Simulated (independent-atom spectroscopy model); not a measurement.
Calculated thin-foil intensities (RBEB ionisation, xraylib yields and rates) for an ideal detector. Only a fixed set of main lines is modelled (Kα, Kβ; from Sc Lℓ, Lη, Lα, Lβ1-4,6,15, Lγ1-3; from Gd Mα and Mβ, which are rough), and Siegbahn partners within 80 eV are merged at their weighted mean. Lines under 0.5 % are left out. Conditions: 100 keV beam, spectrum up to 20 keV.

Q: Every element of the compound shows at least one peak. Which elements are present, and in what ratio?

| energy (keV) | relative intensity |
| --- | --- |
| 0.525 | 100.0 |
| 0.615 | 5.1 |
| 0.628 | 1.4 |
| 0.704 | 48.1 |
| 0.718 | 13.7 |
| 0.792 | 2.7 |
| 4.993 | 2.2 |
| 5.589 | 0.62 |
| 5.633 | 54.4 |
| 6.196 | 3.6 |
| 6.206 | 23.9 |
| 6.317 | 5.2 |
| 6.370 | 0.51 |
| 6.400 | 58.0 |
| 6.587 | 9.1 |
| 7.058 | 7.8 |
| 7.183 | 4.1 |
| 7.482 | 2.1 |

In this model the signal per atom, relative to the largest, is 0.574 for the peak at 0.525, 1.00 for the peak at 6.400, 0.938 for the peak at 5.633.

A: SmFeO₃. Assignments: 0.525 O Kα1,2, 0.615 Fe Lℓ, 0.628 Fe Lη, 0.704 Fe Lα1,2, 0.718 Fe Lβ1, 0.792 Fe Lβ3,4, 4.993 Sm Lℓ, 5.589 Sm Lη, 5.633 Sm Lα1,2, 6.196 Sm Lβ4, 6.206 Sm Lβ1, 6.317 Sm Lβ3, 6.370 Sm Lβ6, 6.400 Fe Kα1,2, 6.587 Sm Lβ2,15, 7.058 Fe Kβ1,3, 7.183 Sm Lγ1, 7.482 Sm Lγ2,3. Intensity over signal per atom gives O 100.0/0.574 ≈ 170, Fe 58.0/1.00 ≈ 58, Sm 54.4/0.938 ≈ 58, in the ratio 3 : 1 : 1.
